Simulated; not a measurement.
# CmCo₂ in the MoSi2-type structure

Computed with an electronic-structure code (plane waves, PAW, 420 eV cutoff): PBE, scalar-relativistic, collinear spin, Γ-centred 14×14×14 mesh, 0.05 eV Gaussian smearing. The datasets are the program's generated set soft_2.

```
CELL_PARAMETERS angstrom
-1.58086 1.58086 5.01139
1.58086 -1.58086 5.01139
1.58086 1.58086 -5.01139
ATOMIC_POSITIONS crystal
Cm 0.00000 0.00000 0.00000
Co 0.29340 0.29340 0.00000
Co 0.70660 0.70660 0.00000
```

This is a trial structure made by placing the elements on a prototype's sites, so it needn't be the stable form.

Magnetic state: ferromagnetic, site spin moments Cm 6.52; Co 1.56 μB.

Task: Which orbitals carry the states at the Fermi level, and how many states are there?

Result: Within 0.1 eV of it: Co 3d 69 %, Cm 6d 16 %, Cm 5f 9 % (shares among the projected shells; no valence p shell of Co is among them; no valence p shell of Cm is among them). The density of states at the Fermi level is about 4.2 states/eV per cell, averaged over 0.3 eV.

Density of states (tetrahedra, averaged over 0.3 eV; states/eV per cell of 3 atoms; energy in eV from the Fermi level):

```
E (eV)   DOS
 -7.60   0.0
 -7.30   0.0
 -7.00   0.1
 -6.70   0.2
 -6.40   0.2
 -6.10   0.3
 -5.80   0.3
 -5.50   0.4
 -5.20   0.5
 -4.90   0.7
 -4.60   0.9
 -4.30   1.6
 -4.00   2.4
 -3.70   2.6
 -3.40   2.9
 -3.10   8.3
 -2.80   7.3
 -2.50  11.6
 -2.20  10.4
 -1.90  11.2
 -1.60   8.0
 -1.30   6.5
 -1.00   4.1
 -0.70   3.9
 -0.40   5.5
 -0.10   4.1
  0.20   3.1
  0.50   5.3
  0.80   5.9
  1.10   6.4
  1.40   7.5
  1.70   8.4
  2.00   3.3
  2.30   2.4
  2.60   1.7
  2.90   1.5
  3.20   1.5
  3.50   1.3
  3.80   1.3
  4.10   1.2
  4.40   1.4
  4.70   1.7
  5.00   1.3
  5.30   1.3
  5.60   1.9
  5.90   2.1
```

Without a U the 5f levels of Cm lie too near the Fermi level, so their share of the states there, and what hangs on it, is overstated. No spin–orbit coupling, a notable omission for heavy elements. Site moments are of spin, integrated over atomic spheres. The moments were started parallel, and the real magnetic order may be another.

The run behind this (3 atoms in its input, 2 SCF iterations) needed 53 s of wall time on 2 threads (processor not recorded). The program was a development build.
